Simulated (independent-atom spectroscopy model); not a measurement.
# X-ray reflectivity of Ag / ZrO₂ / MgO / SiC

Simulated: specular X-ray reflectivity by Parratt recursion with Névot-Croce roughness and Henke factors; no beam divergence or background; θ is the grazing angle of incidence, not 2θ. Photon energy 8047.8 eV; layers from the top.

```csv
layer,density (g/cm³),thickness (nm),roughness of its top (nm)
Ag,10.12,5.58,0.57
ZrO₂,5.26,2.1,0.7
MgO,3.09,45,0.7
SiC,3.21,substrate,0.2
```

(θ (°), log₁₀ R): (0.070, -0.01), (0.090, -0.02), (0.110, -0.02), (0.130, -0.03), (0.150, -0.03), (0.170, -0.04), (0.190, -0.04), (0.210, -0.05), (0.230, -0.06), (0.250, -0.07), (0.270, -0.11), (0.290, -0.16), (0.310, -0.18), (0.330, -0.23), (0.350, -0.27), (0.370, -0.31), (0.390, -0.37), (0.410, -0.43), (0.430, -0.48), (0.450, -0.55), (0.470, -0.63), (0.490, -0.70), (0.510, -0.79), (0.530, -0.89), (0.550, -0.98), (0.570, -1.08), (0.590, -1.18), (0.610, -1.31), (0.630, -1.42), (0.650, -1.54), (0.670, -1.67), (0.690, -1.81), (0.710, -1.94), (0.730, -2.06), (0.750, -2.21), (0.770, -2.36), (0.790, -2.47), (0.810, -2.57), (0.830, -2.68), (0.850, -2.78)

The reflectivity stays below one half from 0.37° on. Away from its ends the grid shows no minima deeper than 0.02 in log₁₀ R, and log₁₀ R is -2.8 at 0.85°.
